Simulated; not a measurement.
In DFT-PBE with PAW potentials, GeTe in the rock salt structure (Fm-3m) relaxes to a = 6.015 Å. Ge has 6 nearest neighbours from 3.01 Å (octahedral); Te has 6 nearest neighbours from 3.01 Å (octahedral). Its formation energy from the elements is -0.072 eV/atom, with no fitted shifts.

It is gapped at this level: 0.38 eV (direct). The valence maximum lies at L and the conduction minimum at L (4 equivalent valleys). HSE06 on the same cell gives 0.58 eV. Gap from PBE with spin–orbit coupling: 0.24 eV. The hole mass is 0.023, 0.023, 0.36 mₑ (principal values).

An equation-of-state fit gives a bulk modulus of 49.0 GPa. The relaxed-ion elastic constants in GPa are C11 = 146, C12 = 0.5, C44 = 27.0. The elastic constants imply a Debye temperature near 281 K. Bader charges are Ge +0.42, Te -0.42 e.

This is a known high-temperature phase of the composition, computed here at zero pressure and temperature. Symmetry was held in the PBE relaxation. At this level the phase is dynamically unstable (imaginary phonons). The references are the lowest solids computed at this level, not always the standard phases. Scalar-relativistic: spin–orbit coupling is off unless named, which matters more the heavier the elements.

Potentials: the later of the program's two PAW sets.
